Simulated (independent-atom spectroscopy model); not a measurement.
Model calculation of the refractive index n = 1 − δ + i β from Henke atomic scattering factors, independent atoms; the tables cover 30 eV to 30 keV.

The intended calculation: Nb₅SnSe₈, density 6.808 g/cm³, photon energy 2984.3 eV.

Task: This was typed. What does the program do?

```yaml
formula: Nb5SnSe8
density: 0.6808   # g/cm3
photon_energy: 2984.3   # eV
```

Result: It runs and returns δ = 1.303e-05, β = 3.158e-06. The density was typed ten times too small, and δ and β scale with it. The sound input gives δ = 1.303e-04 and β = 3.158e-05.
